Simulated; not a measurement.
KNbO₃ (tetragonal-perovskite type, space group P4mm)

```
KNbO3
1.0
    3.99203     0.00000     0.00000
    0.00000     3.99203     0.00000
    0.00000     0.00000     4.22854
Nb K O
1 1 3
Cartesian
  1.99601   1.99601   1.94100
  0.00000   0.00000   3.98075
  1.99601   1.99601   3.77320
  1.99601   0.00000   1.71945
  0.00000   1.99601   1.71945
```

The relaxed cell is deformed in two ways at once: its volume V is scaled, and at that volume it is stretched along z (the c axis of the conventional cell) so that c/a changes. Fractional atomic positions are held.

Level of theory: PBE (plane waves to 420 eV, PAW, scalar-relativistic). k mesh 8×8×8 (Γ-centred), Fermi-Dirac smearing 0.05 eV. Compression counts positive. Points where atoms come too close for the PAW data are left out (x in tables, blank in figures). As the atoms are clamped, bonds stretch with the cell, which overstates energies and stresses. KNbO3 is run without spin polarisation. KNbO3 was relaxed with its symmetry unable to fall. The PAW data are the program's earlier set. This is a high-temperature form of KNbO3.

At one point of the scan the stress tensor (GPa) is:

```
   -0.3      0.0      0.0
    0.0     -0.3      0.0
    0.0      0.0      7.5
```

Task: Which point is it?
A. V/V₀ = 0.973, (c/a)/(c/a)₀ = 0.947
B. V/V₀ = 1.027, (c/a)/(c/a)₀ = 0.947
C. V/V₀ = 0.987, (c/a)/(c/a)₀ = 0.973
D. V/V₀ = 0.960, (c/a)/(c/a)₀ = 0.947

Result: C, V/V₀ = 0.987, (c/a)/(c/a)₀ = 0.973

(Under strain, the slope of the energy per volume gives the stress and its curvature an elastic modulus.)
